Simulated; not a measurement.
Data:

TiO$_{2}$:
```cif
data_O4Ti2
_chemical_formula_sum 'Ti2 O4'
_space_group_name_H-M_alt 'P 1'
_space_group_IT_number 1
_cell_length_a 5.48103
_cell_length_b 5.48103
_cell_length_c 5.48103
_cell_angle_alpha 139.873
_cell_angle_beta 139.873
_cell_angle_gamma 58.046
loop_
_space_group_symop_operation_xyz
  'x, y, z'
loop_
_atom_site_label
_atom_site_type_symbol
_atom_site_fract_x
_atom_site_fract_y
_atom_site_fract_z
_atom_site_occupancy
Ti1 Ti 0.50000 0.50000 0.00000 1
Ti2 Ti 0.25000 0.75000 0.50000 1
O1 O 0.29379 0.29379 0.00000 1
O2 O 0.04379 0.54379 0.50000 1
O3 O 0.45621 0.95621 0.50000 1
O4 O 0.70621 0.70621 0.00000 1
```

This is the HSE06-relaxed structure.

Question: All from the unnamed program at the HSE06 level (PAW), unless another level is named. Predict the band gap.

Answer: 3.71 eV (indirect).

Question: And the smallest direct gap on the standard path?

Answer: 4.03 eV.

Question: Predict the valence-band maximum.

Answer: on the Γ–X line, 86 % of the way from Γ.

Question: And the conduction-band minimum?

Answer: at Γ.

Space group I4_1/amd (anatase). The HSE06 relaxation kept the symmetry of its start. No spin polarisation was allowed. The hybrid was solved on a coarse mesh, the path and, where they were found, the r²SCAN edge points; its band edges are the extreme levels among these.

Potentials: the later of the program's two PAW sets.
